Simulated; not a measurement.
Input:

Input:
```yaml
crystal:
  lattice:
    - [4.054640489, 0.0, 0.0]
    - [-2.0273202445, 3.5114216667, 0.0]
    - [0.0, 0.0, 4.566156648]
  atoms:
    - { symbol: Ca, position: [0.3333333333, 0.6666666667, 0.9956099153] }
    - { symbol: Ga, position: [0.0, 0.0, 0.5623919304] }
    - { symbol: Ge, position: [0.6666666667, 0.3333333333, 0.4218524601] }
    - { symbol: H, position: [0.0, 0.0, 0.9389456942] }
kpoints:
  mp_grid: { grid: [8, 8, 6] }
  band_path:
    path:
      - [[0.0, 0.0, 0.0], [0.5, 0.0, 0.0], [0.3333333333, 0.3333333333, 0.0], [0.0, 0.0, 0.0], [0.0, 0.0, 0.5], [0.5, 0.0, 0.5], [0.3333333333, 0.3333333333, 0.5], [0.0, 0.0, 0.5]]  # Γ-M-K-Γ-A-L-H-A
      - [[0.5, 0.0, 0.5], [0.5, 0.0, 0.0]]  # L-M
      - [[0.3333333333, 0.3333333333, 0.5], [0.3333333333, 0.3333333333, 0.0]]  # H-K
      - [VBM, CBM]
    npoints: 12
basis: { xc_grid: 2 }
hamiltonian:
  xc: lda
  pseudopotentials: { kind: paw }
scf:
  n_extra_bands: 8
  convergence: { dr2_threshold: 0.0000000001 }
  occupations: { method: fixed }
checkpoint: { write: static.run }
output:
  forces: true
  stress: true
  eigenvalues: true
  cutoff_correction: 700 eV
  dos:
    e_range: [-15.0, 12.0]
    de: 0.05
    nscf_kmesh: { grid: [12, 12, 9] }
    projected: { site_lists: { cell: [Ca, Ga, Ge, H] } }
```

Output (shortened):

```
Pseudopotential: Ca, paw, valence charge 10
Pseudopotential: Ga, paw, valence charge 13
Pseudopotential: Ge, paw, valence charge 14
Pseudopotential: H, paw, valence charge 1
Functional definition: SPW92
Crystal: 4 atoms, lattice volume = 65.011 Å³
Basis set: ecut = 420 eV, 1287 PW (Γ), exchange–correlation on 60×60×64 points (8 copies of the dense FFT grid, shifted against one another)
Bands: 27, of which v1, the nominal top of the filled ones, is band 19 counted from 1 (18 counted from 0)
Symmetry: 6 space group operations
Space group: P3m1 (ITA 156), of the structure as read, at distance tolerance 4.0e-5 Å
k-points: 50 of 384 (time reversal used)
SCF iter   1: F=—  HF=-9713.008571 eV  |F-HF|=—  |Δ(HF+E_count)|=         —  Δρ=7.85e-3  dr2=2.81e-2  ethr=1.77e-3  ⟨swp⟩=4.4  Hψ=5309  notcnv=0  defer=232
preconditioner: auto → Resta (q_TF=auto, 2.495 Å⁻¹)
SCF iter   2: F=—  HF=-9713.001057 eV  |F-HF|=—  |Δ(HF+E_count)|=   7.51e-3  Δρ=3.57e-3  dr2=5.55e-3  ethr=7.39e-5  ⟨swp⟩=2.1  Hψ=1947  notcnv=0  defer=296
SCF iter   3: F=—  HF=-9712.999665 eV  |F-HF|=—  |Δ(HF+E_count)|=   1.39e-3  Δρ=7.56e-4  dr2=2.07e-4  ethr=1.46e-5  ⟨swp⟩=2.1  Hψ=1561  notcnv=0  defer=297
SCF iter   4: F=—  HF=-9712.999647 eV  |F-HF|=—  |Δ(HF+E_count)|=   1.85e-5  Δρ=1.96e-4  dr2=1.80e-5  ethr=5.45e-7  ⟨swp⟩=2.1  Hψ=2080  notcnv=0  defer=296
SCF iter   5: F=—  HF=-9712.999646 eV  |F-HF|=—  |Δ(HF+E_count)|=   1.08e-6  Δρ=7.42e-5  dr2=3.17e-6  ethr=4.75e-8  ⟨swp⟩=2.0  Hψ=2151  notcnv=0  defer=101
SCF iter   6: F=—  HF=-9712.999641 eV  |F-HF|=—  |Δ(HF+E_count)|=   4.64e-6  Δρ=1.88e-5  dr2=1.81e-7  ethr=8.34e-9  ⟨swp⟩=2.0  Hψ=2152  notcnv=0  defer=100
SCF iter   7: F=—  HF=-9712.999641 eV  |F-HF|=—  |Δ(HF+E_count)|=   1.29e-8  Δρ=8.64e-6  dr2=3.96e-8  ethr=4.77e-10  ⟨swp⟩=2.0  Hψ=2152  notcnv=0  defer=100
SCF iter   8: F=—  HF=-9712.999641 eV  |F-HF|=—  |Δ(HF+E_count)|=   3.03e-9  Δρ=2.45e-6  dr2=3.52e-9  ethr=1.04e-10  ⟨swp⟩=2.0  Hψ=2147  notcnv=0  defer=100
SCF iter  10: F=-9712.999641 eV  HF=-9712.999641 eV  |F-HF|=1.82e-12  |Δ(HF+E_count)|=  2.91e-11  Δρ=7.58e-8  dr2=4.58e-12  ethr=1.00e-12  ⟨swp⟩=10.0  Hψ=7504  notcnv=0
SCF 1 converged in 10 iterations: F = -9712.999641 eV  dr2 = 4.58e-12
NSCF: frozen V_eff on 34 k-points
NSCF: frozen V_eff on 34 k-points
NSCF: frozen V_eff on 34 k-points
NSCF: frozen V_eff on 34 k-points
NSCF: frozen V_eff on 11 k-points
NSCF: frozen V_eff on 17 k-points
NSCF: frozen V_eff on 25 k-points
NSCF: frozen V_eff on 25 k-points
NSCF: frozen V_eff on 17 k-points
NSCF: frozen V_eff on 25 k-points
NSCF: frozen V_eff on 4 k-points
NSCF: frozen V_eff on 124 k-points
NSCF: frozen V_eff on 143 k-points
SCF converged after 10 iterations
Free energy (F): -9712.999641 eV
Harris-Foulkes:  -9712.999641 eV  (|F-HF|=1.82e-12)
Internal energy: -9712.999641 eV  (E = F + TS)
E sigma→0 (E₀):  -9712.999641 eV
Estimated correction to a cutoff of 700 eV: -0.004644 eV
Fermi energy:    9.570248 eV
--- Per-component energies (eV) ---
  E_band       = -299.462712
  E_kinetic    = 522.902770
  E_local      = -5101.221717  (includes V_loc(G=0)·N_el)
  E_nonlocal   = 915.344097
  E_hartree    = 2233.794659
  E_xc         = -290.973295
  E_vxc        = -309.003359  (∫ρ·V_xc dr)
  E_paw        = -4669.358808  (= ΣΔE_a)
  E_vpaw       = -795.072738  (= ΣTr[D̂ρ^β])
  E_aug_tail   = -0.001069  (compensation charges beyond the density's cutoff)
  E_ewald      = -3327.406249
  E_core_change = 3.919972  (= ΣΔE_core)
  E_smearing   =  0.000000  (= −TS)
  E_closure    = 0.000000  (closes the sum)
  Σ components = -9712.999641   (vs F -9712.999641, Δ=0.00e0)
  [band-id]    e_kinetic+e_local+e_nonlocal+2·e_hartree+e_vxc+e_vpaw+e_augmentation_tail = -299.462699   (vs E_band -299.462712, Δ=1.30e-5)
--- Forces (eV/Å), atoms counted from 1 ---
  atom   1  Ca     0.00000000     0.00000000    -0.00000653
  atom   2  Ga     0.00000000     0.00000000     0.00096346
  atom   3  Ge     0.00000000     0.00000000    -0.00058540
  atom   4  H      0.00000000     0.00000000    -0.00037294
  max |Σ_I F_I| component: 1.40e-6 eV/Å
--- Stress (GPa, compression-positive) ---
        0.002690       0.000000       0.000000
        0.000000       0.002690       0.000000
        0.000000       0.000000      -0.002184
  P = ⅓ Tr σ = 0.0011 GPa (0.011 kbar)
--- Band table (eV; the first three rows and the last of 50) ---
  k-point 0: bands = ["-31.3238", "-14.8762", "-14.8762", "-14.8140", "-14.8140", "-14.8040", "-12.6740", "-12.5501", "-12.5501", "-5.9280", "-5.8617", "-5.8617", "-5.8014", "-5.8014", "-2.0112", "4.4854", "7.1342", "8.5378", "8.5378", "10.3920", "12.6184", …
  k-point 1: bands = ["-31.3236", "-14.8761", "-14.8761", "-14.8142", "-14.8142", "-14.8036", "-12.6824", "-12.5495", "-12.5495", "-5.9244", "-5.8622", "-5.8622", "-5.8015", "-5.8015", "-1.8703", "3.7485", "7.8200", "8.6786", "8.6786", "10.6007", "11.8142", …
  k-point 2: bands = ["-31.3232", "-14.8759", "-14.8759", "-14.8147", "-14.8147", "-14.8030", "-12.6990", "-12.5484", "-12.5484", "-5.9172", "-5.8631", "-5.8631", "-5.8019", "-5.8019", "-1.5350", "2.6618", "8.8715", "9.0414", "9.0414", "10.8221", "11.1226", …
  k-point 49: bands = ["-31.3148", "-14.8761", "-14.8729", "-14.8180", "-14.8146", "-14.7987", "-12.6747", "-12.6394", "-12.6060", "-5.8929", "-5.8711", "-5.8423", "-5.8075", "-5.7964", "0.8300", "2.0309", "4.3329", "5.7818", "7.2634", "11.3514", "12.6651", …
```

Cost: very roughly 50 core-seconds on shared cores.

The workflow started from a Materials Project entry (that database holds measured and hypothetical structures alike); the Crystallography Open Database files this formula in space group No. 156, but the cells were not matched. Whether it is the stable phase at ambient conditions was not checked. The LDA relaxation kept the symmetry of its start; of distortions, only those at the zone centre were tested. Scalar-relativistic: spin–orbit coupling is off unless named, which matters more the heavier the elements.

Potentials: the later of the program's two PAW sets.

The program is a plane-wave DFT code.
